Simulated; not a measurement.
An input:

Input:
```yaml
crystal:
  lattice:
    - [3.7547074086, -2.2946259509, 0.0]
    - [3.7547074086, 2.2946259509, 0.0]
    - [0.0, 0.0, 9.7913892026]
  atoms:
    - { symbol: I, position: [0.8413140812, 0.1586859188, 0.1203576884] }
    - { symbol: I, position: [0.1586859188, 0.8413140812, 0.8796423116] }
    - { symbol: I, position: [0.3413140812, 0.6586859188, 0.3796423116] }
    - { symbol: I, position: [0.6586859188, 0.3413140812, 0.6203576884] }
kpoints:
  mp_grid: { grid: [7, 7, 3] }
  band_path:
    path:
      - [[0.0, 0.0, 0.0], [0.5, 0.5, 0.0], [0.3433709143, 0.6566290857, 0.0]]  # Γ-Y-F_0
      - [[-0.3433709143, 0.3433709143, 0.0], [0.0, 0.0, 0.0], [0.0, 0.0, 0.5], [-0.3433709143, 0.3433709143, 0.5]]  # Δ_0-Γ-Z-B_0
      - [[0.3433709143, 0.6566290857, 0.5], [0.5, 0.5, 0.5], [0.5, 0.5, 0.0]]  # G_0-T-Y
      - [[0.0, 0.0, 0.0], [0.0, 0.5, 0.0], [0.0, 0.5, 0.5], [0.0, 0.0, 0.5], [0.5, 0.5, 0.5]]  # Γ-S-R-Z-T
      - [VBM, CBM]
    npoints: 10
hamiltonian:
  xc: r2scan
  dispersion: d4
  pseudopotentials: { paw: { folder: ./paw }, kind: paw }
scf:
  n_extra_bands: 8
  convergence: { dr2_threshold: 0.0000000001 }
  occupations: { method: fixed }
checkpoint: { write: static.run }
output:
  forces: true
  stress: true
  eigenvalues: true
  cutoff_correction: 700 eV
  dos:
    e_range: [-15.0, 12.0]
    de: 0.05
    nscf_kmesh: { grid: [11, 11, 5] }
    projected: { site_lists: { cell: [I] } }
```

### Question
How many symmetry operations and irreducible k-points will the run report?

### Answer
8 operations, 32 of 147 k-points.

### Question
With a cutoff of 500 eV, how many plane waves at Γ?

### Answer
4267.

It took around 2.5 core-minutes (rough) on shared server cores.

Space group Cmce (molecular I2 type). The r²SCAN+D4 relaxation kept the symmetry of its start. Spin–orbit coupling is left out wherever it is not named.

Potentials: the earlier of the program's two PAW sets. The files were generated under PBE; for other functionals the program regenerates the frozen cores, and for LDA and PBEsol the local potential too.

The program is a plane-wave DFT code.
